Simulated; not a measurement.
A starting guess for MgF2:

```yaml
crystal:
  lattice:
    - [3.05000, 0.00000, 0.00000]
    - [-1.52500, 2.64138, 0.00000]
    - [0.00000, 0.00000, 4.45000]
  atoms:
    - { symbol: Mg, position: [0.00000, 0.00000, 0.00000] }
    - { symbol: F, position: [0.33333, 0.66667, 0.22000] }
    - { symbol: F, position: [0.66667, 0.33333, 0.78000] }
```

What pressure and largest force component does DFT-LDA with PAW potentials find here?

-5.2 GPa and 0.64 eV/Å.

Cell and atoms are relaxed under the start's symmetry. What changes?

The volume shrinks by 6.3 % and the energy changes by -16 meV/atom; space group P-3m1. Structure at the end of this first relaxation, on a 9×9×6 k-mesh:
```yaml
crystal:
  lattice:
    - [3.03114, 0.00000, 0.00000]
    - [-1.51557, 2.62505, 0.00000]
    - [0.00000, 0.00000, 4.22380]
  atoms:
    - { symbol: Mg, position: [0.00000, 0.00000, 0.00000] }
    - { symbol: F, position: [0.33333, 0.66667, 0.21829] }
    - { symbol: F, position: [0.66667, 0.33333, 0.78171] }
```

The start of the workflow was typed in or built on a structure type; neither database checked (COD, Materials Project) lists it. It is not the phase usual at ambient conditions (space group No. 136). The cell was relaxed with LDA under the symmetry of its start; whether a distortion lowers the energy is not shown. A crystal of weakly bound layers computed without a dispersion correction: the cell and the soft elastic constants depend strongly on that.

Potentials: the earlier of the program's two PAW sets. The files were generated under PBE; for other functionals the program regenerates the frozen cores, and for LDA and PBEsol the local potential too.
